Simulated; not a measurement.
Na2S:
```
CELL_PARAMETERS angstrom
      0.00000     3.25062     3.25062
      3.25062     0.00000     3.25062
      3.25062     3.25062     0.00000
ATOMIC_POSITIONS crystal
  Na 0.25000 0.25000 0.25000
  Na 0.75000 0.75000 0.75000
  S  0.00000 0.00000 0.00000
```

Relaxed with PBEsol.

**Question.** Give the optical modes at the zone centre with their infrared activity from DFPT, DFT-PBEsol with PAW potentials.

**Answer.** Transverse frequencies, without the LO–TO term; a row sums one degenerate level.

| ω (cm⁻¹) | degeneracy | IR ((D/Å)²/amu) | activity | symmetry |
|---|---|---|---|---|
| 189 | 3 | 0.00 | IR-inactive | T2g |
| 205 | 3 | 13.42 | IR | T1u |

**Question.** How high does the top mode go among those that the LO–TO term moves?

**Answer.** 285 cm⁻¹ for q along x.

Space group Fm-3m (anti-fluorite). Symmetry was held in the PBEsol relaxation; of distortions, only those at the zone centre were tested.

Potentials: the later of the program's two PAW sets.
